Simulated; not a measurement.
A starting guess for Te₂Mo:

```
CELL_PARAMETERS angstrom
      3.51820     0.00000     0.00000
     -1.75910     3.04685     0.00000
      0.00000     0.00000    13.97360
ATOMIC_POSITIONS crystal
  Mo 0.33333 0.66667 0.25000
  Mo 0.66667 0.33333 0.75000
  Te 0.33333 0.66667 0.62100
  Te 0.66667 0.33333 0.12100
  Te 0.33333 0.66667 0.87900
  Te 0.66667 0.33333 0.37900
```

Task: What pressure and largest force component does PBE+D3(BJ) in a plane-wave PAW code find here?

Result: -0.5 GPa and 0.17 eV/Å.

Task: Cell and atoms are relaxed under the start's symmetry. What changes?

Result: The volume shrinks by 3.2 % and the energy changes by -4 meV/atom; space group P6_3/mmc. Structure at the end of this first relaxation, on a coarse k-mesh:
```
CELL_PARAMETERS angstrom
      3.49666     0.00000     0.00000
     -1.74833     3.02820     0.00000
      0.00000     0.00000    13.70057
ATOMIC_POSITIONS crystal
  Mo 0.33333 0.66667 0.25000
  Mo 0.66667 0.33333 0.75000
  Te 0.33333 0.66667 0.61735
  Te 0.66667 0.33333 0.11735
  Te 0.33333 0.66667 0.88265
  Te 0.66667 0.33333 0.38265
```

Symmetry was held in the PBE+D3(BJ) relaxation; of distortions, only those at the zone centre were tested. The run is not spin-polarised. Scalar-relativistic: spin–orbit coupling is off unless named, which matters more the heavier the elements.

Potentials: the later of the program's two PAW sets.
